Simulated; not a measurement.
### Question
NaZnSb in space group P4/nmm (No. 129; Na on 2c, Zn on 2a, Sb on 2c) is relaxed with the unnamed program at the r²SCAN level (PAW). What lattice parameters of the conventional cell result?

### Answer
a = 4.422 Å, c = 7.439 Å.

### Question
Give the free coordinates with the occupied sites.

### Answer
In one choice of origin and axes:

| atom | site | symmetry | x | y | z |
|---|---|---|---|---|---|
| Na | 2c | 4mm | 0.0000 | 0.5000 | 0.3430 |
| Zn | 2a | -4m2 | 0.0000 | 0.0000 | 0.0000 |
| Sb | 2c | 4mm | 0.5000 | 0.0000 | 0.2221 |

### Question
Is it a metal or does it have a gap at this level?

### Answer
No gap at this level.

The workflow started from a Materials Project entry (that database holds measured and hypothetical structures alike); the Crystallography Open Database files this formula in space group No. 129, but the cells were not matched. Its standing as an ambient phase is unchecked. The cell was relaxed with r²SCAN under the symmetry of its start; its stability against distortions is not shown here. A small band overlap can be real or an error of a semilocal functional. Scalar-relativistic: spin–orbit coupling is off unless named, which matters more the heavier the elements.

Potentials: the later of the program's two PAW sets.
